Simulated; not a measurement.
In the unnamed program at the PBE+D3(BJ) level (PAW), Si₂MoN₄ in the hexagonal phase (P6_3/mmc; Mo on 2c, N on 4f, Si on 4f, N on 4e) relaxes to a = 2.892 Å, c = 20.666 Å. Mo has 6 nearest neighbours from 2.08 Å (trigonal prismatic); Si has 4 nearest neighbours from 1.74 Å (tetrahedral); N on 4e has 3 nearest neighbours from 1.75 Å (trigonal pyramidal). Against the elements it lies at -973 meV/atom, with no fitted shifts.

The Kohn–Sham gap is 1.72 eV (indirect). The valence maximum lies at Γ and the conduction minimum at H (2 equivalent valleys). Gap from PBE+D3(BJ) with spin–orbit coupling: 1.72 eV. The hole mass is 1.2, 1.2, 1.3 mₑ (principal values). The magnetic state found is non-magnetic (starting moments vanished).

The start of the workflow was typed in or built on a structure type; neither database checked (COD, Materials Project) lists it. Whether it is the stable phase at ambient conditions was not checked. The cell was relaxed with PBE+D3(BJ) under the symmetry of its start; its stability against distortions is not shown here. The workflow began spin-polarised and lost its moments. The references are the lowest solids computed at this level, not always the standard phases (solids in place of the gases). Scalar-relativistic: spin–orbit coupling is off unless named, which matters more the heavier the elements.

Potentials: the later of the program's two PAW sets.
